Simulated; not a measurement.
Input file for the program:

Input:
```yaml
crystal:
  lattice:
    - [0.0, 2.8167591562, 2.8167591562]
    - [2.8167591562, 0.0, 2.8167591562]
    - [2.8167591562, 2.8167591562, 0.0]
  atoms:
    - { symbol: Se, position: [0.75, 0.75, 0.75] }
    - { symbol: Zn, position: [0.0, 0.0, 0.0] }
kpoints:
  mp_grid: { grid: [9, 9, 9] }
  band_path:
    path:
      - [[0.0, 0.0, 0.0], [0.5, 0.0, 0.5], [0.625, 0.25, 0.625]]  # Γ-X-U
      - [[0.375, 0.375, 0.75], [0.0, 0.0, 0.0], [0.5, 0.5, 0.5], [0.5, 0.25, 0.75], [0.5, 0.0, 0.5]]  # K-Γ-L-W-X
      - [VBM, CBM]
    npoints: 18
basis: { xc_grid: 2 }
hamiltonian:
  xc: pbesol
  pseudopotentials: { kind: paw }
scf:
  n_extra_bands: 8
  convergence: { dr2_threshold: 0.0000000001 }
  occupations: { method: fixed }
checkpoint: { write: static.run }
output:
  forces: true
  stress: true
  eigenvalues: true
  cutoff_correction: 700 eV
  dos:
    e_range: [-15.0, 12.0]
    de: 0.05
    nscf_kmesh: { grid: [13, 13, 13] }
    projected: { site_lists: { cell: [Se, Zn] } }
```

Output (shortened):

```
Pseudopotential: Se, paw, valence charge 16
Pseudopotential: Zn, paw, valence charge 12
Functional definition: PBEsol
Crystal: 2 atoms, lattice volume = 44.697 Å³
Basis set: ecut = 420 eV, 893 PW (Γ), exchange–correlation on 54×54×54 points (8 copies of the dense FFT grid, shifted against one another)
Bands: 22, of which v1, the nominal top of the filled ones, is band 14 counted from 1 (13 counted from 0)
Symmetry: 24 space group operations
Space group: F-43m (ITA 216), of the structure as read, at distance tolerance 3.5e-5 Å
k-points: 35 of 729 (time reversal used)
SCF iter   1: F=—  HF=-8706.457480 eV  |F-HF|=—  |Δ(HF+E_count)|=         —  Δρ=3.95e-3  dr2=6.81e-3  ethr=1.77e-3  ⟨swp⟩=4.8  Hψ=3319  notcnv=0  defer=199
preconditioner: auto → none
SCF iter   2: F=—  HF=-8706.455098 eV  |F-HF|=—  |Δ(HF+E_count)|=   2.38e-3  Δρ=9.84e-4  dr2=2.69e-4  ethr=2.43e-5  ⟨swp⟩=2.1  Hψ=1409  notcnv=0  defer=206
SCF iter   3: F=—  HF=-8706.455053 eV  |F-HF|=—  |Δ(HF+E_count)|=   4.58e-5  Δρ=8.15e-4  dr2=1.69e-4  ethr=9.61e-7  ⟨swp⟩=2.0  Hψ=1009  notcnv=0  defer=206
SCF iter   4: F=—  HF=-8706.455030 eV  |F-HF|=—  |Δ(HF+E_count)|=   2.29e-5  Δρ=2.61e-4  dr2=1.88e-5  ethr=6.04e-7  ⟨swp⟩=2.0  Hψ=867  notcnv=0  defer=144
SCF iter   5: F=—  HF=-8706.455034 eV  |F-HF|=—  |Δ(HF+E_count)|=   4.19e-6  Δρ=5.71e-5  dr2=8.72e-7  ethr=6.72e-8  ⟨swp⟩=2.0  Hψ=739  notcnv=0  defer=115
SCF iter   6: F=—  HF=-8706.455034 eV  |F-HF|=—  |Δ(HF+E_count)|=   1.14e-8  Δρ=7.75e-6  dr2=1.68e-8  ethr=3.12e-9  ⟨swp⟩=2.0  Hψ=967  notcnv=0  defer=115
SCF iter   7: F=—  HF=-8706.455034 eV  |F-HF|=—  |Δ(HF+E_count)|=   2.15e-8  Δρ=8.28e-7  dr2=2.97e-10  ethr=6.01e-11  ⟨swp⟩=2.0  Hψ=1145  notcnv=0  defer=115
SCF iter   8: F=-8706.455034 eV  HF=-8706.455034 eV  |F-HF|=1.82e-12  |Δ(HF+E_count)|=  5.48e-10  Δρ=1.52e-7  dr2=3.94e-12  ethr=1.00e-12  ⟨swp⟩=9.0  Hψ=3820  notcnv=0
SCF 1 converged in 8 iterations: F = -8706.455034 eV  dr2 = 3.94e-12
NSCF: frozen V_eff on 16 k-points
NSCF: frozen V_eff on 16 k-points
NSCF: frozen V_eff on 9 k-points
NSCF: frozen V_eff on 2 k-points
NSCF: frozen V_eff on 2 k-points
NSCF: frozen V_eff on 2 k-points
NSCF: frozen V_eff on 2 k-points
NSCF: frozen V_eff on 2 k-points
NSCF: frozen V_eff on 2 k-points
NSCF: frozen V_eff on 129 k-points
NSCF: frozen V_eff on 84 k-points
SCF converged after 8 iterations
Free energy (F): -8706.455034 eV
Harris-Foulkes:  -8706.455034 eV  (|F-HF|=1.82e-12)
Internal energy: -8706.455034 eV  (E = F + TS)
E sigma→0 (E₀):  -8706.455034 eV
Estimated correction to a cutoff of 700 eV: -0.002982 eV
Fermi energy:    6.896904 eV
--- Per-component energies (eV) ---
  E_band       = -380.579307
  E_kinetic    = 250.414937
  E_local      = -4367.381234  (includes V_loc(G=0)·N_el)
  E_nonlocal   = 22.591891
  E_hartree    = 2021.416079
  E_xc         = -239.170885
  E_vxc        = -150.835036  (∫ρ·V_xc dr)
  E_paw        = -3658.726680  (= ΣΔE_a)
  E_vpaw       = -178.201042  (= ΣTr[D̂ρ^β])
  E_aug_tail   = -0.000928  (compensation charges beyond the density's cutoff)
  E_ewald      = -2737.404019
  E_core_change = 1.805805  (= ΣΔE_core)
  E_smearing   =  0.000000  (= −TS)
  E_closure    =  0.000000  (closes the sum)
  Σ components = -8706.455034   (vs F -8706.455034, Δ=0.00e0)
  [band-id]    e_kinetic+e_local+e_nonlocal+2·e_hartree+e_vxc+e_vpaw+e_augmentation_tail = -380.579254   (vs E_band -380.579307, Δ=5.31e-5)
--- Forces (eV/Å), atoms counted from 1 ---
  atom   1  Se     0.00000000     0.00000000     0.00000000
  atom   2  Zn     0.00000000     0.00000000     0.00000000
  max |Σ_I F_I| component: 1.57e-16 eV/Å
--- Stress (GPa, compression-positive) ---
       -0.002684       0.000000       0.000000
        0.000000      -0.002684       0.000000
        0.000000       0.000000      -0.002684
  P = ⅓ Tr σ = -0.0027 GPa (-0.027 kbar)
--- Band table (eV; the first three rows and the last of 35) ---
  k-point 0: bands = ["-40.0528", "-40.0528", "-40.0528", "-40.0480", "-40.0480", "-6.5095", "0.2740", "0.2740", "0.2740", "0.6624", "0.6624", "6.8969", "6.8969", "6.8969", "8.1357", "12.6363", "12.6363", "12.6363", "16.7079", "18.3919", "18.3919", "19.8356"]
  k-point 1: bands = ["-40.0528", "-40.0528", "-40.0528", "-40.0480", "-40.0480", "-6.4260", "0.2772", "0.2873", "0.2873", "0.6611", "0.6611", "5.7360", "6.7690", "6.7690", "9.0271", "12.5580", "12.8492", "12.8492", "17.4573", "17.6412", "17.6412", "19.2556"]
  k-point 2: bands = ["-40.0528", "-40.0527", "-40.0527", "-40.0480", "-40.0480", "-6.2011", "0.3097", "0.3186", "0.3186", "0.6611", "0.6611", "4.1478", "6.4784", "6.4784", "9.5830", "13.1153", "13.2235", "13.2235", "17.2297", "17.2297", "17.5967", "20.2545"]
  k-point 34: bands = ["-40.0528", "-40.0527", "-40.0524", "-40.0480", "-40.0479", "-5.4173", "0.3879", "0.4777", "0.6077", "0.6514", "0.9442", "2.1180", "3.8948", "4.4351", "12.0682", "12.3433", "13.6067", "15.2450", "18.0770", "20.0371", "21.5153", "22.2316"]
```

Cost: about 17 core-seconds (a rough figure) on shared cores.

The cell was relaxed with PBEsol under the symmetry of its start. Spin–orbit coupling is left out wherever it is not named.

Potentials: the later of the program's two PAW sets.

The program is a plane-wave DFT code.
